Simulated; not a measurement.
Crystals of one structure type (rock salt) and one family of elements, relaxed and computed with an electronic-structure code at the r²SCAN level (PAW).

| crystal | V (Å³/atom) | B₀ by P(V) fit (GPa) |
|---|---|---|
| MgO | 9.31 | 166 |
| BeS | 12.44 | 111 |
| CaO | 13.78 | ? |
| SrO | 17.18 | 93.6 |
| MgS | 17.63 | 79.8 |

Problem. Fit a straight line to ln B₀ against ln V and predict the withheld value.

Solution. Least squares on the 4 shown rows: ln B₀ = -1.01 × ln V + (7.328), with a scatter of 6 %. For CaO this gives 108. The run itself gave 117, somewhat further off than the scatter.

Typed or built starts, not in the databases checked: BeS, rock salt (a hypothetical cell here; BeS is zinc blende at ambient conditions). All cells were relaxed under the symmetry of their starts (and spin orders); stability against distortions was not tested throughout. Scalar-relativistic: spin–orbit coupling is off unless named, which matters more the heavier the elements.

Potentials: the earlier of the program's two PAW sets.
